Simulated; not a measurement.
Question: Monolayer SnH (capped honeycomb (chair)-type, P-3m1 in the vacuum cell, 4 atoms) is relaxed with PBE in a plane-wave PAW code. What in-plane lattice and thickness result?

Answer: a = 4.717 Å; 4.30 Å between the outermost nuclei.

Band gap: 0.43 eV (direct). Conduction-band minimum: at Γ. Ionisation potential (Kohn–Sham): 5.01 eV. Electron affinity (Kohn–Sham): 4.58 eV. Electron effective mass, in the valley at Γ: 0.027 mₑ. Hole effective mass, in the valley at Γ: band 1: 0.49 mₑ; band 2: 0.027 mₑ. Electron effective mass with spin–orbit coupling, in the valley at Γ: 0.020 mₑ. Hole effective mass with spin–orbit coupling, in the valley at Γ: 0.026 mₑ. Gap with spin–orbit coupling: 0.22 eV.

The layer was typed in or built on a layer type; whether it exists free-standing was not checked. Symmetry was held in the PBE relaxation; whether a distortion lowers the energy is not shown. Spin–orbit coupling is left out wherever it is not named.

Potentials: the later of the program's two PAW sets.
